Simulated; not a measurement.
Question: Ti₂Cu (MoSi2 or CaC2 type, I4/mmm) is relaxed with plane-wave PAW PBEsol. What lattice parameters of the conventional cell result?

Answer: a = 2.899 Å, c = 10.591 Å.

Question: Give the free coordinates with the occupied sites.

Answer: In one choice of origin and axes:

```tsv
atom	site	symmetry	x	y	z
Ti	4e	4mm	0.0000	0.0000	0.3385
Cu	2a	4/mmm	0.0000	0.0000	0.0000
```

The first step of the workflow began from a Materials Project structure, measured or hypothetical; the Crystallography Open Database copy checked does not list it. Whether it is the stable phase at ambient conditions was not checked. Symmetry was held in the PBEsol relaxation; whether a distortion lowers the energy is not shown. The run is not spin-polarised. Axis ratios of metals converge slowly with the k-mesh, so a and c are less sure than the volume.

Potentials: the later of the program's two PAW sets.
